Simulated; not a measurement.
RbCdF₃ (cubic perovskite, space group No. 221), PBEsol (plane waves, PAW). The conduction-band minimum lies at Γ, with 1 equivalent valley. Second derivatives d²E/dk² of the lowest band at one valley (eV·Å²), along Cartesian directions:

```json
[
 {"direction": "[100]", "d²E/dk²": "18.05"},
 {"direction": "[010]", "d²E/dk²": "18.05"},
 {"direction": "[001]", "d²E/dk²": "18.05"},
 {"direction": "[110]", "d²E/dk²": "18.05"},
 {"direction": "[101]", "d²E/dk²": "18.05"},
 {"direction": "[011]", "d²E/dk²": "18.05"}
]
```

### Question
Find the principal effective masses, the density-of-states mass and the conductivity mass.

### Answer
Off-diagonal terms follow from H_xy = H[110] − (H_xx + H_yy)/2, and m*/mₑ = 7.620 eV·Å² over each eigenvalue: 0.42, 0.42, 0.42. One valley's DOS mass (m₁m₂m₃)^(1/3) = 0.42, conductivity mass 3/(Σ 1/mᵢ) = 0.42 mₑ.

### Question
What effective density of states Nc follows at 300 K for parabolic valleys?

### Answer
Nc = 2.509e19 × 1 × (0.42)^(3/2) ≈ 6.8e18 cm⁻³.

Space group Pm-3m (cubic perovskite). The workflow started from a Materials Project entry (that database holds measured and hypothetical structures alike); the Crystallography Open Database copy checked does not list it. Whether it is the stable phase at ambient conditions was not checked. The cell was relaxed with PBEsol under the symmetry of its start; whether a distortion lowers the energy is not shown. Spin–orbit coupling is left out wherever it is not named.

Potentials: the later of the program's two PAW sets.

Edges and masses are those of Kohn–Sham bands, whose gap is no quasiparticle gap.
